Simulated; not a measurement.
A generated cell, not matched to a known phase here, of SnPd: Fm-3m (No. 225), cF8, rock salt type; a = 5.4936 Å, b = 5.4936 Å, c = 5.4936 Å, α = 90.00°, β = 90.00°, γ = 90.00°; Pd 4a (0.000, 0.000, 0.000); Sn 4b (0.500, 0.500, 0.500). These are r2SCAN (plane waves to 500 eV, PAW, scalar-relativistic) values and carry that method's errors. Element references, the lowest calculated here: Sn (Fd-3m), Pd (Fm-3m).

Total energies (eV/atom, σ → 0; comparable only within this code, potentials and settings):

```tsv
phase	E (eV/atom)
SnPd (Fm-3m)	-6512.458
Sn (Fd-3m)	-6038.705
Pd (Fm-3m)	-6985.752
```

Task: What is the formation energy of this Fm-3m form of SnPd from the elements?

Result: E_f = -6512.458 − [1 × (-6038.705) + 1 × (-6985.752)] / 2 = -0.23 eV/atom (-0.5 eV per formula unit).

A lower structure of this composition may exist.

Static energies, no anion corrections, no zero-point energy. Values are rounded to 0.01 eV/atom. Not shown to be the ambient phase of their composition (a lower form may be missing, and a cell relaxed within its start's symmetry can be a saddle point): SnPd (Fm-3m). Spin-orbit coupling is missing from these energies, which matters for elements this heavy. The compounds carry no spin polarisation.
